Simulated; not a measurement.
SiO₂:
```yaml
crystal:
  lattice:
    - [4.15498, 0.00000, 0.00000]
    - [0.00000, 4.15498, 0.00000]
    - [0.00000, 0.00000, 2.66136]
  atoms:
    - { symbol: Si, position: [0.50000, 0.50000, 0.50000] }
    - { symbol: Si, position: [0.00000, 0.00000, 0.00000] }
    - { symbol: O, position: [0.69443, 0.69443, 0.00000] }
    - { symbol: O, position: [0.30557, 0.30557, 0.00000] }
    - { symbol: O, position: [0.80557, 0.19443, 0.50000] }
    - { symbol: O, position: [0.19443, 0.80557, 0.50000] }
```

Cartesian axes are those of the cell as given.

**Question.** Give the high-frequency dielectric tensor and the Born effective charge tensors of the independent atoms from DFPT, LDA in a plane-wave PAW code.

**Answer.** 
ε∞:
```
3.37  0.00  0.00
0.00  3.37  0.00
0.00  0.00  3.55
```
Z* of atom 1 (Si), rows: field, columns: displacement, in e:
```
 3.81  -0.36   0.00
-0.36   3.81   0.00
 0.00   0.00   4.07
```
Z* of atom 3 (O), rows: field, columns: displacement, in e:
```
-1.90  -0.58   0.00
-0.58  -1.90   0.00
 0.00   0.00  -2.04
```

Born charges measure polarisation by displacement.

Space group P4_2/mnm (rutile). This is a known high-pressure phase of the composition, computed here at zero pressure and temperature. Symmetry was held in the LDA relaxation; phonons on a q-mesh show no instability.

Potentials: the earlier of the program's two PAW sets. The files were generated under PBE; for other functionals the program regenerates the frozen cores, and for LDA and PBEsol the local potential too.
